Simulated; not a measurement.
## Stability checks on a candidate for Lu2Pt

The structure comes from a generated guess, relaxed at this level; another structure or a mixture of phases may lie lower.

All numbers below come from an electronic-structure code, DFT PBE, scalar-relativistic, plane waves, PAW. Settings of the last relaxation (3-atom cell): 420 eV, 12×12×12 k points, Gaussian smearing of 0.10 eV, no spin polarisation.

```
Lu Pt
1.0
     0.00000    3.37366    3.37366
     3.37366    0.00000    3.37366
     3.37366    3.37366    0.00000
Lu Pt
2 1
Direct
  0.75000 0.75000 0.75000
  0.25000 0.25000 0.25000
  0.00000 0.00000 0.00000
```

Formation energies are uncorrected and refer to the elements' standard structures at the same level.

**Question.** These tests were run: energy against the elements; random kick, then relaxation without symmetry; phonons on a 2×2×2 q mesh. What do they show?

**Answer.**

| test | result |
| --- | --- |
| energy against the elements | −0.88 eV/atom |
| random kick, then relaxation without symmetry | returns |
| phonons on a 2×2×2 q mesh | no imaginary mode on the mesh |

It fails none of these tests. Other phases of the system weren't compared here, so this isn't yet thermodynamic stability.

Spin–orbit coupling, which can matter for Pt, is left out. The kick test ran on a coarse mesh. The run for the phonons used a 12×12×12 k mesh and Fermi–Dirac smearing of 0.15 eV.

Wall-clock times, where recorded: PBE single point (3 atoms), 1.2 s; PBE cell relaxation (3 atoms), 16 s; PBE phonon run, 14 min. They ran on one thread of Intel Xeon 6975P-C (Granite Rapids). Launch command: `dft run input.yaml --threads 1 --pin off --max-ram 3072MiB --backend cpu --events-out ev --progress --plain --runs-dir out`. Each time covers all that its run computed. The hosts were shared, so the times are rough. The program was a development build.
